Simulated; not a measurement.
An input:

Input:
```yaml
crystal:
  lattice:
    - [-1.8817033477, 1.8817033477, 2.6591796795]
    - [1.8817033477, -1.8817033477, 2.6591796795]
    - [1.8817033477, 1.8817033477, -2.6591796795]
  atoms:
    - { symbol: Na, position: [0.0, 0.0, 0.0] }
kpoints:
  mp_grid: { grid: [15, 15, 15] }
  band_path:
    path:
      - [[0.0, 0.0, 0.0], [0.0, 0.0, 0.5], [0.25, 0.25, 0.25], [0.0, 0.5, 0.0], [0.0, 0.0, 0.0], [0.5, 0.5, -0.5], [0.3751834617, 0.6248165383, -0.3751834617]]  # Γ-X-P-N-Γ-M-S
      - [[-0.3751834617, 0.3751834617, 0.3751834617], [0.0, 0.0, 0.0]]  # S_0-Γ
      - [[0.0, 0.0, 0.5], [-0.2503669234, 0.2503669234, 0.5]]  # X-R
      - [[0.5, 0.5, -0.2503669234], [0.5, 0.5, -0.5]]  # G-M
    npoints: 12
hamiltonian:
  xc: r2scan
  dispersion: d4
  pseudopotentials: { kind: paw }
scf:
  n_extra_bands: 8
  convergence: { dr2_threshold: 0.0000000001 }
  occupations: { method: gaussian, width: 0.1 }
checkpoint: { write: metal.run }
output:
  forces: true
  stress: true
  eigenvalues: true
  cutoff_correction: 700 eV
  dos:
    e_range: [-15.0, 12.0]
    de: 0.05
    nscf_kmesh: { grid: [23, 23, 23] }
    projected: { site_lists: { cell: [Na] } }
```

### Question
How many symmetry operations and irreducible k-points will the run report?

### Answer
16 operations, 288 of 3375 k-points.

### Question
With a cutoff of 500 eV, how many plane waves at Γ?

### Answer
941.

It took roughly 40 core-seconds on shared server cores.

Space group Fm-3m (fcc (Cu type)). This is a known high-pressure phase of the composition, computed here at zero pressure and temperature. The r²SCAN+D4 relaxation kept the symmetry of its start; its stability against distortions is not shown here. The pairwise dispersion correction was not fitted to metals. Point labels and valley counts follow the cell and symmetry of the run, lower than the named group.

Potentials: the later of the program's two PAW sets.

The program is a plane-wave DFT code.
